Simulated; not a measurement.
Polymorphs of ZrBN

These are results of an electronic-structure code, DFT PBE, scalar-relativistic, plane waves, PAW, not measurements. All cells share a 420 eV cutoff and Γ-centred k meshes spaced at most about 0.3 Å⁻¹ (about 0.25 or finer for metals, 2π included). No spin polarisation.

The zero of energy is the elements' standard structures at the same level (N₂ as a molecule); no fitted shifts are applied.

These are static total energies at zero pressure. Larger cells and other orderings weren't all tried, so the list isn't exhaustive.

Invented guesses were relaxed alike, and ends that match in structure were merged. ΔE counts from the first row. Coordination counts B or N atoms around Zr (for each partner element, those within 1.25 times its shortest distance or 1.15 times the sum of covalent radii, where it is the nearest in units of that sum or under 1.3; a plus sign parts groups by distance over the sum of covalent radii). The ends were matched against large subsets of the Crystallography Open Database and the Materials Project, so a missing match doesn't prove that a structure is unreported.

| # | reached from | type and space group | atoms | Å³/atom | coordination | ΔE (meV/atom) | gap on mesh (eV) | in databases |
| --- | --- | --- | --- | --- | --- | --- | --- | --- |
| 1 | LaOF type (R-3m) | R-3m (No. 166) | 6 | 12.9 | Zr 3+2+3 | 0 | 0.00 | no match |
| 2 | random cell | Cmm2 (No. 35) | 3 | 13.2 | Zr 4 | 306 | 0.00 | no match |
| 3 | random cell | P4/mmm (No. 123) | 6 | 19.7 | Zr 4 | 1044 | 0.00 | no match |

The lowest: Space group R-3m (No. 166), trigonal, a = 3.441 Å, c = 22.567 Å. Zr is surrounded by 3 N at 2.04 Å, 1 N at 2.39 Å, 1 B at 2.46 Å and 3 B at 2.96 Å; around B lie 3 B at 2.00 Å and 1 Zr at 2.46 Å; N has 3 Zr at 2.04 Å and 1 Zr at 2.39 Å. Its energy over the elements is −0.68 eV/atom. A negative formation energy is needed for stability but isn't enough: competing phases decide. An observed structure of this formula, if there is one, may be missing.

```
Zr B N
1.0
     1.72059    0.99338    7.52232
    -1.72059    0.99338    7.52232
     0.00000   -1.98676    7.52232
Zr B N
2 2 2
Cartesian
  0.0000 0.0000 16.4797
  0.0000 0.0000 6.0873
  0.0000 0.0000 18.9368
  0.0000 0.0000 3.6301
  0.0000 0.0000 14.0861
  0.0000 0.0000 8.4809
```

The second: Space group Cmm2 (No. 35), orthorhombic, a = 2.730 Å, b = 6.268 Å, c = 4.637 Å. Around Zr lie 1 N at 2.22 Å, 2 B at 2.33 Å, 1 N at 2.42 Å and 2 Zr at 2.73 Å; B is surrounded by 2 N at 1.46 Å and 2 Zr at 2.33 Å; N is surrounded by 2 B at 1.46 Å, 1 Zr at 2.22 Å and 1 Zr at 2.42 Å. Counting B or N atoms around Zr, the first has Zr 3+2+3 and the second has Zr 4. Shaken at random and relaxed again, row 2 came back. Cells without such a test can be saddle points. Some types were kept out of the candidates beforehand, so the set may lack a known form.
